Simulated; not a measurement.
TiTe (anti-NiAs type, space group No. 194) at seven volumes, r²SCAN in a plane-wave PAW code, shape and atoms relaxed at each. One row is withheld.

| V (Å³/atom) | P (GPa) |
|---|---|
| 19.828 | 9.55 |
| 20.481 | ? |
| 21.135 | 2.68 |
| 21.789 | 0.00 |
| 22.442 | -2.28 |
| 23.096 | -4.22 |
| 23.750 | -5.86 |

Fit the shown pressures and predict the withheld one.

Third-order Birch–Murnaghan: P = (3/2)B₀(x^(7/2) − x^(5/2))[1 + (3/4)(B′ − 4)(x − 1)] with x = (V₀/V)^(2/3). Least squares on the six rows gives V₀ = 21.788 Å³/atom, B₀ = 82.23 GPa, B′ = 4.41. At V = 20.481, x = 1.0421 and P = 5.83 GPa. The run itself gave 5.84 GPa.

Space group P6_3/mmc, anti-NiAs type: Te sits on the octahedral site 2a and Ti on the trigonal-prismatic site 2c, the reverse of the usual NiAs arrangement, in which the metal is octahedral. The workflow started from an entry of the Crystallography Open Database (COD). Its standing as an ambient phase is unchecked. The r²SCAN relaxation kept the symmetry of its start; whether a distortion lowers the energy is not shown. No spin polarisation was allowed. Scalar-relativistic: spin–orbit coupling is off unless named, which matters more the heavier the elements.

Potentials: the later of the program's two PAW sets.
